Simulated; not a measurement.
**Cs2RuC2NCl3O5 — ¹⁷O NMR of the central transition**

Cell: a measured structure from the Crystallography Open Database (COD), its atoms then relaxed with PBE in this cell.

Space group P-1 (No. 2); a = 6.8497, b = 7.2981, c = 12.7495 Å, α = 87.54°, β = 80.05°, γ = 67.76°.

```
site  Wyckoff  site symmetry       x       y       z
 Cs1       2i              1  0.3112  0.8542  0.0892
 Cs3       2i              1  0.5684  0.6729  0.6425
  Ru       2i              1  0.1946  0.3065  0.7052
  C7       2i              1  0.8788  0.5816  0.8601
  C9       2i              1  0.0966  0.5857  0.8752
   N       2i              1  0.1198  0.1694  0.6239
Cl13       2i              1  0.2595  0.0449  0.8287
Cl15       2i              1  0.5622  0.1800  0.6274
Cl17       2i              1  0.1240  0.5943  0.5987
 O19       2i              1  0.0637  0.0685  0.5794
 O21       2i              1  0.8919  0.4476  0.7918
 O23       2i              1  0.2624  0.4623  0.8123
 O25       2i              1  0.1060  0.6972  0.9414
 O27       2i              1  0.7086  0.6971  0.9093
```

One atom of each set is listed.

Method: Kohn–Sham DFT, PBE, plane waves and PAW, scalar-relativistic, 420 eV cutoff, Γ-centred 6×5×3 k-points, Fermi–Dirac smearing 0.05 eV.

¹⁷O has I = 5/2 and Q = -25.58 mb (Pyykkö 2018); at 21.1 T its Larmor frequency is ν₀ = 121.8 MHz. Only the quadrupole interaction is simulated: positions count from each site's isotropic chemical shift, and J coupling is left out, as are shift anisotropy and dipolar coupling, which fast spinning averages.

(1) What does the ¹⁷O spectrum (fast magic-angle spinning) show for each site?

## Answers

(1) 

| site | first shell | C_Q (MHz) | η | P_Q (MHz) | δ_QIS (ppm) | breadth (kHz) |
| --- | --- | --- | --- | --- | --- | --- |
| O19 | 1 N at 1.16 Å; also 1 Ru at 2.88 Å | -5.30 | 0.07 | 5.30 | -11.4 | 3.03 |
| O21 | 1 C at 1.30 Å, 1 Ru at 2.07 Å, angle 114°; also 2 Cs at 3.11–3.22 Å | -6.26 | 0.26 | 6.33 | -16.2 | 4.50 |
| O23 | 1 C at 1.31 Å, 1 Ru at 2.03 Å, angle 116° | -6.26 | 0.27 | 6.34 | -16.2 | 4.52 |
| O25 | 1 C at 1.22 Å; also 1 Cs at 3.03 Å | 8.81 | 0.02 | 8.81 | -31.4 | 8.24 |
| O27 | 1 C at 1.23 Å; also 2 Cs at 3.11–3.23 Å | 8.51 | 0.14 | 8.53 | -29.4 | 7.99 |

δ_QIS = −(ν_Q²/30ν₀²)[I(I+1) − 3/4](1 + η²/3) × 10⁶ ppm with ν_Q = 3|C_Q|/[2I(2I−1)]; it falls as 1/B₀² in ppm, and the breadth as 1/B₀ in kHz.

At O19 V_zz points along its bond to N (within 2°).

Without spin–orbit coupling (the program notes it for Ru) the gradients can shift by some per cent, and by up to a factor of two, as the program warns.

Run time: the run behind this (28 atoms in its input) took 16 min of wall time on 4 threads of Arm Neoverse N1, with a peak memory of 3.7 GiB. Command: `dft run input.yaml --threads 4 --pin off --max-ram 8192MiB --backend cpu --events-out ev --progress --plain --runs-dir out`. The host was shared with other jobs. The program was a development build.
